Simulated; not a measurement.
A run. Input:

Input:
```yaml
crystal:
  lattice:
    - [-2.3682497458, 2.3682497458, 5.638660957]
    - [2.3682497458, -2.3682497458, 5.638660957]
    - [2.3682497458, 2.3682497458, -5.638660957]
  atoms:
    - { symbol: Hg, position: [0.8854795089, 0.8854795089, 0.0] }
    - { symbol: Hg, position: [0.1145204911, 0.1145204911, 0.0] }
    - { symbol: Br, position: [0.6575406886, 0.6575406886, 0.0] }
    - { symbol: Br, position: [0.3424593114, 0.3424593114, 0.0] }
kpoints:
  mp_grid: { grid: [8, 8, 8] }
  band_path:
    path:
      - [[0.0, 0.0, 0.0], [0.0, 0.0, 0.5], [0.25, 0.25, 0.25], [0.0, 0.5, 0.0], [0.0, 0.0, 0.0], [0.5, 0.5, -0.5], [0.2941004523, 0.7058995477, -0.2941004523]]  # Γ-X-P-N-Γ-M-S
      - [[-0.2941004523, 0.2941004523, 0.2941004523], [0.0, 0.0, 0.0]]  # S_0-Γ
      - [[0.0, 0.0, 0.5], [-0.0882009045, 0.0882009045, 0.5]]  # X-R
      - [[0.5, 0.5, -0.0882009045], [0.5, 0.5, -0.5]]  # G-M
      - [VBM, CBM]
    npoints: 12
hamiltonian:
  xc: r2scan
  pseudopotentials: { kind: paw }
scf:
  n_extra_bands: 8
  convergence: { dr2_threshold: 0.0000000001 }
  occupations: { method: fixed }
checkpoint: { write: static.run }
output:
  forces: true
  stress: true
  eigenvalues: true
  cutoff_correction: 700 eV
  dos:
    e_range: [-15.0, 12.0]
    de: 0.05
    nscf_kmesh: { grid: [13, 13, 13] }
    projected: { site_lists: { cell: [Br, Hg] } }
```

Output (shortened):

```
Pseudopotential: Hg, paw, valence charge 20
Pseudopotential: Br, paw, valence charge 7
Functional definition: r2SCAN
Crystal: 4 atoms, lattice volume = 126.500 Å³
Basis set: ecut = 500 eV, 3189 PW (Γ), exchange–correlation on 192×192×192 points (64 copies of the dense FFT grid, shifted against one another)
Bands: 35, of which v1, the nominal top of the filled ones, is band 27 counted from 1 (26 counted from 0)
Symmetry: 16 space group operations
Space group: I4/mmm (ITA 139), of the structure as read, at distance tolerance 5.0e-5 Å
k-points: 59 of 512
SCF iter   1: F=—  HF=-33243.423620 eV  |F-HF|=—  |Δ(HF+E_count)|=         —  Δρ=6.21e-3  dr2=3.72e-2  dr2_τ=3.87e-2  ethr=1.77e-3  ⟨swp⟩=5.0  Hψ=7264  notcnv=0  defer=332
preconditioner: auto → Resta (q_TF=auto, 2.367 Å⁻¹)
SCF iter   2: F=—  HF=-33243.428547 eV  |F-HF|=—  |Δ(HF+E_count)|=   4.93e-3  Δρ=2.87e-3  dr2=5.95e-3  dr2_τ=1.37e-3  ethr=6.89e-5  ⟨swp⟩=2.7  Hψ=3847  notcnv=0  defer=350
SCF iter   3: F=—  HF=-33243.429112 eV  |F-HF|=—  |Δ(HF+E_count)|=   5.65e-4  Δρ=7.60e-4  dr2=5.46e-4  dr2_τ=3.49e-5  ethr=1.10e-5  ⟨swp⟩=3.0  Hψ=3195  notcnv=0  defer=350
SCF iter   4: F=—  HF=-33243.429227 eV  |F-HF|=—  |Δ(HF+E_count)|=   1.15e-4  Δρ=1.25e-4  dr2=1.55e-5  dr2_τ=3.67e-6  ethr=1.01e-6  ⟨swp⟩=2.1  Hψ=2628  notcnv=0  defer=350
SCF iter   5: F=—  HF=-33243.429234 eV  |F-HF|=—  |Δ(HF+E_count)|=   6.54e-6  Δρ=3.57e-5  dr2=1.32e-6  dr2_τ=1.49e-7  ethr=2.87e-8  ⟨swp⟩=2.2  Hψ=3044  notcnv=0  defer=236
SCF iter   6: F=—  HF=-33243.429328 eV  |F-HF|=—  |Δ(HF+E_count)|=   9.38e-5  Δρ=5.02e-6  dr2=4.03e-8  dr2_τ=2.05e-9  ethr=2.45e-9  ⟨swp⟩=2.0  Hψ=3072  notcnv=0  defer=126
SCF iter   7: F=—  HF=-33243.429328 eV  |F-HF|=—  |Δ(HF+E_count)|=   3.69e-8  Δρ=1.55e-6  dr2=3.33e-9  dr2_τ=4.25e-10  ethr=7.47e-11  ⟨swp⟩=2.0  Hψ=3072  notcnv=0  defer=126
SCF iter   8: F=—  HF=-33243.429328 eV  |F-HF|=—  |Δ(HF+E_count)|=  6.55e-10  Δρ=3.93e-7  dr2=2.51e-10  dr2_τ=4.12e-11  ethr=6.17e-12  ⟨swp⟩=2.0  Hψ=2958  notcnv=0  defer=126
SCF iter   9: F=-33243.429328 eV  HF=-33243.429328 eV  |F-HF|=1.46e-11  |Δ(HF+E_count)|=  7.28e-11  Δρ=7.33e-8  dr2=6.54e-12  dr2_τ=5.57e-13  ethr=1.00e-12  ⟨swp⟩=12.7  Hψ=12597  notcnv=0
SCF 1 converged in 9 iterations: F = -33243.429328 eV  dr2 = 6.54e-12
NSCF: frozen V_eff on 30 k-points
NSCF: frozen V_eff on 30 k-points
NSCF: frozen V_eff on 30 k-points
NSCF: frozen V_eff on 30 k-points
NSCF: frozen V_eff on 30 k-points
NSCF: frozen V_eff on 11 k-points
NSCF: frozen V_eff on 17 k-points
NSCF: frozen V_eff on 19 k-points
NSCF: frozen V_eff on 11 k-points
NSCF: frozen V_eff on 15 k-points
NSCF: frozen V_eff on 19 k-points
NSCF: frozen V_eff on 9 k-points
NSCF: frozen V_eff on 15 k-points
NSCF: frozen V_eff on 4 k-points
NSCF: frozen V_eff on 5 k-points
NSCF: frozen V_eff on 125 k-points
NSCF: frozen V_eff on 196 k-points
SCF converged after 9 iterations
Free energy (F): -33243.429328 eV
Harris-Foulkes:  -33243.429328 eV  (|F-HF|=1.46e-11)
Internal energy: -33243.429328 eV  (E = F + TS)
E sigma→0 (E₀):  -33243.429328 eV
Estimated correction to a cutoff of 700 eV: -0.007358 eV
Fermi energy:    4.933553 eV
--- Per-component energies (eV) ---
  E_band       = -1148.013276
  E_kinetic    = 1473.825450
  E_local      = -7762.058012  (includes V_loc(G=0)·N_el)
  E_nonlocal   = 289.563553
  E_hartree    = 3274.457641
  E_xc         = -915.591317
  E_vxc        = -805.510567  (∫ρ·V_xc dr)
  E_paw        = -24484.602024  (= ΣΔE_a)
  E_vpaw       = -944.340717  (= ΣTr[D̂ρ^β])
  E_aug_tail   = 0.000755  (compensation charges beyond the density's cutoff)
  E_vtau       = 51.591125  (kinetic-family band-sum trace: ∫τ·v_τ [+ j·A + Jᵃ·Aᵃ] dr)
  E_ewald      = -5118.411131
  E_core_change = -0.614243  (= ΣΔE_core)
  E_smearing   =  0.000000  (= −TS)
  E_closure    =  0.000000  (closes the sum)
  Σ components = -33243.429328   (vs F -33243.429328, Δ=0.00e0)
  [band-id]    e_kinetic+e_local+e_nonlocal+2·e_hartree+e_vxc+e_vpaw+e_augmentation_tail+e_vtau = -1148.013130   (vs E_band -1148.013276, Δ=1.46e-4)
--- Forces (eV/Å), atoms counted from 1 ---
  atom   1  Hg     0.00000000     0.00000000     0.00028262
  atom   2  Hg     0.00000000     0.00000000    -0.00028262
  atom   3  Br     0.00000000     0.00000000     0.00020721
  atom   4  Br     0.00000000     0.00000000    -0.00020721
  max |Σ_I F_I| component: 2.85e-17 eV/Å
--- Stress (GPa, compression-positive) ---
        0.003543       0.000000       0.000000
        0.000000       0.003543       0.000000
        0.000000       0.000000      -0.001720
  P = ⅓ Tr σ = 0.0018 GPa (0.018 kbar)
--- Band table (eV; the first three rows and the last of 59) ---
  k-point 0: bands = ["-110.6357", "-110.6277", "-58.6557", "-58.4983", "-58.4373", "-58.4373", "-58.4232", "-58.4232", "-9.4708", "-8.9403", "-2.1364", "-1.0250", "-1.0250", "-0.4287", "-0.3986", "-0.2622", "-0.1710", "-0.1213", "-0.1213", "0.1706", …
  k-point 1: bands = ["-110.6358", "-110.6277", "-58.6557", "-58.4983", "-58.4373", "-58.4373", "-58.4232", "-58.4232", "-9.4340", "-8.9569", "-2.1312", "-1.0521", "-1.0281", "-0.4262", "-0.4168", "-0.2632", "-0.2410", "-0.1221", "-0.0509", "0.1365", …
  k-point 2: bands = ["-110.6358", "-110.6277", "-58.6557", "-58.4983", "-58.4373", "-58.4373", "-58.4232", "-58.4232", "-9.3471", "-9.0005", "-2.1211", "-1.1128", "-1.0349", "-0.4531", "-0.3846", "-0.2806", "-0.2584", "-0.1280", "0.0230", "0.0847", "1.4389", …
  k-point 58: bands = ["-110.6358", "-110.6277", "-58.6556", "-58.4984", "-58.4373", "-58.4373", "-58.4231", "-58.4231", "-9.3033", "-9.1062", "-2.1182", "-1.1190", "-1.1190", "-0.4706", "-0.3583", "-0.2856", "-0.2193", "-0.2128", "0.0907", "0.0907", …
```

Cost: roughly 2.1 core-minutes on shared cores.

The first step of the workflow began from a Materials Project structure, measured or hypothetical; the Crystallography Open Database files this formula in space group No. 139, but the cells were not matched. Its standing as an ambient phase is unchecked. The r²SCAN relaxation kept the symmetry of its start; its stability against distortions is not shown here. A crystal of weakly bound molecules computed without a dispersion correction: the cell and the soft elastic constants depend strongly on that. Spin–orbit coupling is left out wherever it is not named.

Potentials: the later of the program's two PAW sets.

The program is a plane-wave DFT code.
